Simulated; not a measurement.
According to DFT-PBE with PAW potentials, CaO in the tetragonal phase (P4/nmm; Ca on 2c, O on 2a) relaxes to a = 4.242 Å, c = 3.400 Å. Against the elements it lies at -2.57 eV/atom, with no fitted shifts.

It is gapped at this level: 2.57 eV (indirect). The valence maximum lies on the M–Γ line, 58 % of the way from M and the conduction minimum at Γ. Electrons at the band edge weigh 0.40, 0.43, 0.43 mₑ (principal values). The hole mass is 0.81, 2.6, 2.8 mₑ (principal values).

The bulk modulus is 18.7 GPa.

The start of the workflow was typed in or built on a structure type; neither database checked (COD, Materials Project) lists it. It is not the phase usual at ambient conditions (space group No. 225). The cell was relaxed with PBE under the symmetry of its start; whether a distortion lowers the energy is not shown. The references are the lowest solids computed at this level, not always the standard phases (solids in place of the gases).

Potentials: the earlier of the program's two PAW sets.
